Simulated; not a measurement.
A bilayer cut from bulk GaSe (beta-GaS type, space group P6_3/mmc), in the bulk's stacking and in-plane cell, with 15 Å of vacuum. The upper layer (atoms 5 to 8) slides over the lower.

```xyz
8
Lattice="3.7049 0.0000 0.0000 1.8524 3.2085 0.0000 0.0000 0.0000 27.5254" Properties=species:S:1:pos:R:3 pbc="T T T"
Se     1.8524     1.0695     7.4813
Ga     3.7049     2.1390     8.6647
Ga     3.7049     2.1390    11.0790
Se     1.8524     1.0695    12.2593
Se     3.7049     2.1390    15.2661
Ga     1.8524     1.0695    16.4465
Ga     1.8524     1.0695    18.8607
Se     3.7049     2.1390    20.0441
```

In-plane vectors a = (3.705, 0.000) Å, b = (1.852, 3.209) Å, area 11.89 Å². The shift is s times the vector a + b (length 6.417 Å), so s = 1 restores the start. Atoms relax along the normal only. γ = [E(shift) − E(0)] / area.

Method: PBEsol-D3(BJ) (plane waves to 420 eV, PAW, scalar-relativistic). k mesh 10×10×1 (Γ-centred), Fermi-Dirac smearing 0.05 eV. E is the zero-smearing estimate. GaSe was relaxed with its symmetry unable to fall. The PAW data are the program's earlier set. γ is measured from zero shift.

```csv
s,γ (mJ/m²)
0.000,0
0.083,17
0.167,29
0.250,16
0.333,-4
0.417,withheld
0.500,93
0.583,130
0.667,141
0.750,130
0.833,92
0.917,32
```

Problem. Fit a Fourier form (three harmonics of 1 − cos and sin) to the given rows and predict γ at s = 0.417.

Solution. Least squares on the 11 given rows: γ = (33.1)·[1 − cos(2πs)] + (-58.5)·sin(2πs) + (12.9)·[1 − cos(4πs)] + (23.9)·sin(4πs) + (12.9)·[1 − cos(6πs)], in mJ/m²; root-mean-square residual 1.5 mJ/m². At 0.417 the fit gives 31 mJ/m²; the calculation gives 33 mJ/m², so the interpolation is off by -2 (-6.1 %). 

(The slope of γ gives the shear force per area between the displaced halves; near zero shift its curvature is an elastic stiffness.)
